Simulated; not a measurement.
CeO2:
Space group Fm-3m (No. 225); a = b = c = 5.464 Å, α = β = γ = 90.00°

| atom | site | symmetry | x | y | z |
|---|---|---|---|---|---|
| Ce | 4a | m-3m | 0.0000 | 0.0000 | 0.0000 |
| O | 8c | -43m | 0.2500 | 0.2500 | 0.2500 |
(The calculation used a cell of 3 atoms; values per cell refer to that cell.)

Relaxed with PBE. Independent-particle spectrum: no excitons, no local fields, no scissors shift; 0.1 eV broadening; ε₁ of the summed bands alone.

Q: Tabulate the dielectric function from PBE (plane waves, PAW).

A: 

| E (eV) | ε₁ xx | ε₂ xx |
|---|---|---|
| 0.0 | 7.74 | 0.00 |
| 0.4 | 7.83 | 0.00 |
| 0.8 | 8.13 | 0.00 |
| 1.2 | 8.74 | 0.00 |
| 1.6 | 10.04 | 0.00 |
| 2.0 | 14.65 | 0.52 |
| 2.4 | 9.03 | 15.87 |
| 2.8 | 2.17 | 7.47 |
| 3.2 | 3.42 | 5.80 |
| 3.6 | 3.19 | 4.45 |
| 4.0 | 2.61 | 6.17 |
| 4.4 | 2.86 | 4.41 |
| 4.8 | 2.35 | 4.94 |
| 5.2 | 1.65 | 3.47 |
| 5.6 | -0.48 | 3.09 |
| 6.0 | 1.60 | 0.51 |
| 6.4 | 3.21 | 0.91 |
| 6.8 | 4.12 | 1.62 |
| 7.2 | 5.12 | 3.16 |
| 7.6 | 3.79 | 2.33 |
| 8.0 | 5.02 | 3.21 |
| 8.4 | 4.45 | 4.02 |
| 8.8 | 5.72 | 4.73 |
| 9.2 | 3.31 | 7.20 |
| 9.6 | 1.98 | 9.00 |
| 10.0 | -2.16 | 7.35 |
| 10.4 | -1.90 | 4.26 |
| 10.8 | -0.07 | 3.98 |
| 11.2 | 0.69 | 3.67 |
| 11.6 | -1.18 | 6.11 |
| 12.0 | -2.98 | 2.97 |

Q: From ε at 3.9 eV (xx: 3.84 + 6.09i), find n, k, the normal reflectivity and the absorption coefficient.

A: n = 2.35, k = 1.296, R = 27 %, α = 2kE/ħc = 510000 cm⁻¹.

With all bands, ε∞ without local fields is 8.03. DFPT, with local fields, gives 7.86.

The PBE relaxation kept the symmetry of its start; phonons on a q-mesh show no instability. The workflow began spin-polarised and lost its moments. The 4f shell is in the valence. No Hubbard U is applied. Scalar-relativistic: spin–orbit coupling is off unless named, which matters more the heavier the elements.

Potentials: the later of the program's two PAW sets.
